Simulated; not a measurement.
Question: HgI in space group I4/mmm (No. 139; Hg on 4e, I on 4e) is relaxed with plane-wave PAW LDA. What lattice parameters of the conventional cell result?

Answer: a = 4.697 Å, c = 11.573 Å.

Question: Give the free coordinates with the occupied sites.

Answer: In one choice of origin and axes:

```tsv
atom	site	symmetry	x	y	z
Hg	4e	4mm	0.0000	0.0000	0.1123
I	4e	4mm	0.0000	0.0000	0.3502
```

Question: Is it a metal or does it have a gap at this level?

Answer: A gap of 0.90 eV, indirect.

The workflow started from a Materials Project entry (that database holds measured and hypothetical structures alike); the Crystallography Open Database files this formula in space group No. 139, but the cells were not matched. Whether it is the stable phase at ambient conditions was not checked. The LDA relaxation kept the symmetry of its start; its stability against distortions is not shown here. A crystal of weakly bound molecules computed without a dispersion correction: the cell and the soft elastic constants depend strongly on that. Scalar-relativistic: spin–orbit coupling is off unless named, which matters more the heavier the elements.

Potentials: the later of the program's two PAW sets.
